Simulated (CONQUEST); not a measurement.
Worked example: self-consistent single point of C (P1, 8 atoms in the cell; from Materials Project mp-568286, changed as shown) in CONQUEST.

Level of theory: LDA (PW92), numerical atomic orbitals double-zeta with polarisation (the shipped basis), PseudoDojo norm-conserving potentials made for LDA run with CONQUEST.

The change in words: atoms moved at random. Reference geometry (Cmme):
```xyz
8
Lattice="2.4495 0.0000 0.0000 0.0000 4.2481 0.0000 0.0000 0.0000 7.0361" Properties=species:S:1:pos:R:3 pbc="T T T"
C      1.2247     1.7709     5.3174
C      0.0000     0.3532     1.7188
C      1.2247     0.3532     5.3174
C      0.0000     1.7709     1.7188
C      0.0000     3.8949     5.3174
C      1.2247     2.4772     1.7188
C      0.0000     2.4772     5.3174
C      1.2247     3.8949     1.7188
```

Reference input (self-consistent single point, DFT, LDA (PW92), numerical atomic orbitals double-zeta with polarisation (the shipped basis), PseudoDojo norm-conserving potentials made for LDA): basis = DZP; Diag.MPMeshX, Y, Z = 14 8 6; potentials = PseudoDojo norm-conserving LDA; Grid.GridCutoff = 140 Ha; DM.SolutionMethod = diagon; Diag.kT = 0.003675 Ha; Diag.GammaCentred = true; minE.SCTolerance = 1.0e-06; SC.MaxIters = 100; SC.LinearMixingFactor = 0.5; SC.KerkerPreCondition = true; SC.KerkerFactor = 0.3 1/bohr. This run's input differs from it in these lines:

```diff
@@ -33,10 +33,10 @@
 8
-    2.314423174     3.346453887    10.048338461  1 T T T
-    0.000000000     0.667428336     3.248039114  1 T T T
-    2.314423174     0.667428336    10.048338461  1 T T T
-    0.000000000     3.346453887     3.248039114  1 T T T
-    0.000000000     7.360336111    10.048338461  1 T T T
-    2.314423174     4.681310560     3.248039114  1 T T T
-    0.000000000     4.681310560    10.048338461  1 T T T
-    2.314423174     7.360336111     3.248039114  1 T T T
+    2.229127422     3.307182064    10.063709073  1 T T T
+    0.089943113     0.634731252     3.302514373  1 T T T
+    2.321426618     0.729844205    10.042075867  1 T T T
+    4.608798814     3.316526382     3.270204175  1 T T T
+    0.049542542     7.418866542    10.067405466  1 T T T
+    2.292116763     4.733531168     3.271946001  1 T T T
+    4.616371607     4.603007745     9.997067629  1 T T T
+    2.308053881     7.367360405     3.170601011  1 T T T
```

Output, abridged:

```
    new_SC_potl: Starting.  Tolerance:  0.10000E-05

    PulayMixSC: Starting Pulay mixing, A_up =  0.500 A_dn =  0.500
    PulayMixSC: Spin non-polarised calculation.
    PulayMixSC: with Kerker preconditioning, q0 =  0.300
          Harris-Foulkes Energy            :       -48.331479344852724 Ha
          GroundState Energy (E-(1/2)TS)   :       -48.331559755250808 Ha
          Free Energy (E-TS)               :       -48.331640165648892 Ha
          DFT Total Energy                 :       -48.115924583884961 Ha
          Total number of electrons        :        31.999999999999773
   [... lines left out ...]
          Total number of electrons        :        32.000013436950510
    PulayMixSC: Pulay iteration    15 residual:              0.12330E-05
          Harris-Foulkes Energy            :       -48.181690551306104 Ha
          GroundState Energy (E-(1/2)TS)   :       -48.181781124551541 Ha
          Free Energy (E-TS)               :       -48.181871697796979 Ha
          DFT Total Energy                 :       -48.181690548610831 Ha
          Total number of electrons        :        32.000011862532077
    PulayMixSC: Pulay iteration    16 residual:              0.44718E-06
    PulayMixSC: Reached SCF tolerance of  0.44718E-06 after     16 iterations
      | Number of electrons      =        32.000012
      |* band energy as 2Tr[K.H] =       -18.187212301831895 Ha
      |  screened ion-ion energy =       -29.333392375600607 Ha
      |  Ha correction           =        -2.360755573043568 Ha
      |  XC correction           =         1.699664420412484 Ha
      | GS Energy as E-(1/2)TS   =       -48.181781124551541 Ha
      | Free Energy as E-TS      =       -48.181871697796979 Ha
      |* Harris-Foulkes energy   =       -48.181690551306104 Ha
      |* DFT total energy        =       -48.181690548610831 Ha
      |  estimated accuracy      =        -0.000000002695273 Ha

    force: Forces on atoms (Ha/a0)
    force:  Atom   X              Y              Z
   [... lines left out ...]
    force:     8   0.0540747285  -0.0068578414   0.0170383448

    force: Maximum force :        0.06924359(Ha/a0) on atom         7 in y direction
    force: Force Residual:        0.05914117 Ha/a0
    force: Total stress:         -9.84405204    -9.79891518     2.69324067 GPa
    force: Average pressure:      5.64990885 GPa

    force: Finished force
    get_E_and_F: Change in energy during last step of electronic optimisation: -0.51020E-06
```

The run converged in 16 iterations. CONQUEST prints the stress tensor with tension positive. Against the reference run the free energy goes up by 53.9 meV/atom, the pressure goes from 4.24 to 5.65 GPa and the largest force goes from 0.122 to 4.034 eV/Å.

The program uses no crystal symmetry, so grid and mesh can part values that symmetry would make equal. The atom-centred basis is finite, which shifts total energies, pressures and forces against plane waves. Forces above 1 eV/Å remain at this geometry, of which the finite basis can carry a part. The structure comes from a collection of computed structures, made at another level of theory; the collection holds predicted forms beside known ones.

Cost on one core: about 12 core-minutes (a rough figure).
